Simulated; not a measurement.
## Computed frozen-phonon scan: NbC (rock salt)

Starting cell, NbC (rock salt):

```xyz
4
Lattice="0.0000 4.4819 4.4819 2.2409 0.0000 2.2409 2.2409 2.2409 0.0000" Properties=species:S:1:pos:R:3 pbc="T T T"
C      0.0000     0.0000     0.0000
C      2.2409     4.4819     2.2409
Nb     2.2409     2.2409     2.2409
Nb     2.2409     4.4819     4.4819
```

A phonon eigenvector at L = (0.5, 0.0, 0.0) is frozen into this cell: atom i moves by Q times the vector below, so Q is the largest atomic displacement, in Å. The cell is held. (q is in reciprocal vectors of the primitive cell; the cell shown is doubled to hold the pattern.)

```csv
atom,x,y,z
Nb3,0.577,-0.577,-0.577
Nb4,-0.577,0.577,0.577
```

Atoms not listed stay in place.

Method: r2SCAN (plane waves to 500 eV, PAW, scalar-relativistic). k mesh 9×18×18 (Γ-centred), Fermi-Dirac smearing 0.05 eV. The energy includes the smearing's −TS. Compression counts positive. With partly filled bands, energies and forces of such displacements shift with the k mesh and the smearing. NbC is run without spin polarisation. NbC was relaxed with its symmetry unable to fall. ΔE is measured from the undisplaced structure.

```tsv
Q (Å)	ΔE (eV/cell)	P (GPa)	−dE/dQ from forces (eV/Å)
-0.280	2.020	20.8	17.082
-0.233	1.300	14.1	13.711
-0.187	0.743	8.8	10.148
-0.140	0.354	4.7	6.588
-0.093	0.120	2.0	3.526
-0.047	0.017	0.5	1.033
0.000	0.000	0.0	0.000
0.047	0.017	0.5	-1.033
0.093	0.120	2.0	-3.526
0.140	0.354	4.7	-6.588
0.187	0.743	8.8	-10.148
0.233	1.300	14.1	-13.711
0.280	2.020	20.8	-17.082
```

Key numbers:

```
Item                                                                                       Result
---------------------------------  --------------------------------------------------------------
Energy at Q = 0.280 Å                                                               2020 meV/cell
Space group of the distorted cell                              R-3m (No. 166), lowered from Fm-3m
Symmetry of the curve                                               even: the same for both signs
Shape of the curve                 a single well with its minimum at or next to zero displacement
```

(A displaced cell: forces are minus the slopes of the energy, force constants its curvatures, and phonons follow from these.)
